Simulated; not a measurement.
Crystals of one structure type (rock salt), relaxed and computed with LDA in a plane-wave PAW code.

```json
[
 {"crystal": "TiC", "a (Å)": "[?]", "ΔH_f (eV/atom)": "[?]", "K_Hill (GPa)": "[?]", "Θ_D (K)": "[?]", "highest Γ mode, no LO–TO term (cm⁻¹)": "[?]", "B₀ by P(V) fit (GPa)": "[?]"},
 {"crystal": "HfC", "a (Å)": "4.572", "ΔH_f (eV/atom)": "-1.01", "K_Hill (GPa)": "262", "Θ_D (K)": "556", "highest Γ mode, no LO–TO term (cm⁻¹)": "464", "B₀ by P(V) fit (GPa)": "261"},
 {"crystal": "TaC", "a (Å)": "4.414", "ΔH_f (eV/atom)": "-0.69", "K_Hill (GPa)": "359", "Θ_D (K)": "600", "highest Γ mode, no LO–TO term (cm⁻¹)": "572", "B₀ by P(V) fit (GPa)": "359"},
 {"crystal": "WC", "a (Å)": "4.323", "ΔH_f (eV/atom)": "0.20", "K_Hill (GPa)": "406", "Θ_D (K)": "524", "highest Γ mode, no LO–TO term (cm⁻¹)": "425", "B₀ by P(V) fit (GPa)": "405"}
]
```

What belongs in the gaps?


- TiC, a (Å): 4.261
- TiC, ΔH_f (eV/atom): -0.93
- TiC, K_Hill (GPa): 282
- TiC, Θ_D (K): 958
- TiC, highest Γ mode, no LO–TO term (cm⁻¹): 554
- TiC, B₀ by P(V) fit (GPa): 282

Not the usual ambient phase: WC, rock salt. All cells were relaxed under the symmetry of their starts (and spin orders); stability against distortions was not tested throughout. Named crystals with no word on spin ran without spin polarisation. Scalar-relativistic: spin–orbit coupling is off unless named, which matters more the heavier the elements.

Potentials: the earlier of the program's two PAW sets. The files were generated under PBE; for other functionals the program regenerates the frozen cores, and for LDA and PBEsol the local potential too.

Formation energies count from the lowest solids of the elements computed at the same level, not from gases.
